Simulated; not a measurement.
The relaxed structure here is a generated cell of SiC: the first start was made by placing the elements on the sites of a structure type, and the end was not matched to a known phase here, so it may be hypothetical. Known forms of SiC include space group No. 186, 216.

One stationary structure of SiC. Space group P6₃/mmc (No. 194), NiAs type. Method: PBEsol (plane waves to 420 eV, PAW, scalar-relativistic).

Space group P6₃/mmc (No. 194); a = 2.8519 Å, b = 2.8519 Å, c = 4.7343 Å, α = 90.00°, β = 90.00°, γ = 120.00°

```csv
atom,site,symmetry,x,y,z
Si,2a,-3m.,0.0000,0.0000,0.0000
C,2c,-6m2,0.3333,0.6667,0.2500
```

```yaml
volume_per_atom: 8.34 Å³
density: 3.99 g/cm³
band_gap: zero (metallic)
Density of states at the Fermi level: about 0.12 states/eV/atom (0.05 eV Fermi–Dirac broadening, 19×19×10 k-mesh)
shortest_distances: C–Si 2.03 Å; Si–Si 2.37 Å; C–C 2.85 Å
k-mesh: 19×19×10
```

No spin polarisation in the result.

The run could not lose the symmetry of its start: the end is stationary, and may be a saddle point rather than a minimum.
